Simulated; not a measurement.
CsPbCl3 (cubic perovskite), relaxed with HSE06 (plane waves, PAW): a = b = c = 5.706 Å, α = β = γ = 90.00°.

- gap (eV) = 2.86
- B₀ by P(V) fit (GPa) = 23.2

Problem. The same phase is relaxed and computed with LDA in the same code. What are the cell and these values now?

Solution. a = 5.5168 Å, b = 5.5168 Å, c = 5.5168 Å, α = 90.00°, β = 90.00°, γ = 90.00°.

* **gap (eV)**: 1.52
* **B₀ by P(V) fit (GPa)**: 29.4

Not the usual ambient phase: CsPbCl3, cubic perovskite. Unstable at this level: CsPbCl3, cubic perovskite with LDA. All cells were relaxed under the symmetry of their starts (and spin orders); stability against distortions was not tested throughout. Spin–orbit coupling is left out wherever it is not named.

Potentials: the later of the program's two PAW sets.

The program is a plane-wave DFT code.
